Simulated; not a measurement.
ScSi:
```
ScSi
1.0
    1.97561    -4.91049     0.00000
    1.97561     4.91049     0.00000
    0.00000     0.00000     3.63582
Sc Si
2 2
Cartesian
  1.97561   3.54487   2.72686
  1.97561  -3.54487   0.90895
  1.97561   0.80137   2.72686
  1.97561  -0.80137   0.90895
```

Relaxed with PBEsol.

### Question
Decompose the optical modes at the zone centre into irreducible representations, and say which are infrared and Raman allowed.

### Answer
Point group mmm: Γ_opt = 2Ag + 2B1g + B1u + B2u + 2B3g + B3u. Infrared: B1u, B2u, B3u. Raman: Ag, B1g, B3g.

### Question
Assign frequencies (DFPT, PBEsol in a plane-wave PAW code).

### Answer
B1g 189, B3g 215, Ag 225, B2u 289, B1u 310, B1g 329, B3u 350, Ag 388, B3g 399 cm⁻¹.

Subscripts of B labels follow the axes of the standard setting.

Space group Cmcm. The first step of the workflow began from a Materials Project structure, measured or hypothetical; the Crystallography Open Database copy checked does not list it. Its standing as an ambient phase is unchecked. Symmetry was held in the PBEsol relaxation; of distortions, only those at the zone centre were tested. No spin polarisation was allowed. As this level gives no gap, phonon frequencies hold no LO–TO term and depend on the k-mesh and smearing (Fermi–Dirac, 0.1 eV here).

Potentials: the later of the program's two PAW sets.
